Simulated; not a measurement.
InP in space group P6_3mc (No. 186; In on 2b, P on 2b, In on 2a, P on 2a), plane-wave PAW PBEsol. The conduction-band minimum lies at Γ, with 1 equivalent valley. Second derivatives d²E/dk² of the lowest band at one valley (eV·Å²), along Cartesian directions:

```csv
direction,d²E/dk²
[100],153.7
[010],153.7
[001],159.5
[110],153.7
[101],156.7
[011],156.7
```

**Question.** Find the principal effective masses, the density-of-states mass and the conductivity mass.

**Answer.** Off-diagonal terms follow from H_xy = H[110] − (H_xx + H_yy)/2, and m*/mₑ = 7.620 eV·Å² over each eigenvalue: 0.048, 0.050, 0.050. One valley's DOS mass (m₁m₂m₃)^(1/3) = 0.049, conductivity mass 3/(Σ 1/mᵢ) = 0.049 mₑ.

**Question.** What effective density of states Nc follows at 300 K for parabolic valleys?

**Answer.** Nc = 2.509e19 × 1 × (0.049)^(3/2) ≈ 2.7e17 cm⁻³.

The start of the workflow was typed in or built on a structure type; the Crystallography Open Database copy checked does not list it. It is not the phase usual at ambient conditions (space group No. 216). The cell was relaxed with PBEsol under the symmetry of its start; its stability against distortions is not shown here. Scalar-relativistic: spin–orbit coupling is off unless named, which matters more the heavier the elements.

Potentials: the earlier of the program's two PAW sets. The files were generated under PBE; for other functionals the program regenerates the frozen cores, and for LDA and PBEsol the local potential too.

Edges and masses are those of Kohn–Sham bands, whose gap is no quasiparticle gap.
